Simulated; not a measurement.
In plane-wave PAW PBE, Mo$_{2}$N in the anti-anatase structure (I4_1/amd) relaxes to a = 4.254 Å, c = 8.025 Å. N has 6 nearest neighbours from 2.09 Å (octahedral). Against the elements it lies at -25 kJ/mol-atom, with no fitted shifts.

Electronic character: metallic (no gap).

The bulk modulus is 289 GPa.

The first step of the workflow began from a Materials Project structure, measured or hypothetical; the Crystallography Open Database files this formula in space group No. 141, but the cells were not matched. Whether it is the stable phase at ambient conditions was not checked. Symmetry was held in the PBE relaxation; its stability against distortions is not shown here. The run is not spin-polarised. The references are the lowest solids computed at this level, not always the standard phases (solids in place of the gases). Spin–orbit coupling is left out wherever it is not named.

Potentials: the later of the program's two PAW sets.
